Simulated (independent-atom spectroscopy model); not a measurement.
# Sr₂EuCu₃Pb₂O₈: electron backscattering and penetration

Material: Sr₂EuCu₃Pb₂O₈, density 7.392 g/cm³ (from a DFT-relaxed cell). Monte Carlo simulation with 6000 electron tracks, free-atom Dirac elastic cross sections and the Joy-Luo stopping power; no straggling, secondaries or channelling.

Beam tilt 45° from the normal.

```tsv
beam (keV)	backscatter coefficient	mean exit energy / beam energy	depth holding 99 % of tracks (nm)	median deposition depth (nm)	radius holding 90 % of exits (nm)
5	0.45	0.74	140	37	78
7	0.45	0.74	240	62	140
20	0.48	0.77	1200	330	690
```

Run: 0.94 s of CPU time on 1 thread of Intel(R) Xeon(R) Processor @ 2.60GHz (shared host), peak memory 0.87 GiB.
